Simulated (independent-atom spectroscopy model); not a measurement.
## Angle-resolved photoemission from 2.9 nm Rh on Si

Simulated: angle-resolved photoelectron peak ratio of a uniform film on a substrate, with effective attenuation lengths from TPP-2M inelastic mean free paths (nominal band gaps) corrected for elastic scattering by the single-scattering albedo, Dirac-Hartree-Slater cross sections, magic-angle geometry in the dipole approximation. Angles are from the surface normal. Film Rh (10.98 g/cm³) on Si (2.33 g/cm³), photon energy 1486.7 eV, peaks Rh 3d5/2 (film) and Si 2s (substrate).

Attenuation lengths: 1.29 nm for the film peak in the film, 1.44 nm for the substrate peak in the film and 2.75 nm in the substrate.

The ratio is R = R∞·[1 − exp(−d/(L_f cos θ))]/exp(−d/(L_s cos θ)), with L_f and L_s the first two lengths and R∞ = 5.206 the ratio of the bulk signals, which holds the third.

```csv
emission angle (°),film/substrate ratio
0,34.9
10,36.1
20,40.3
30,49.3
40,68.3
45,86.1
50,116
55,171
```
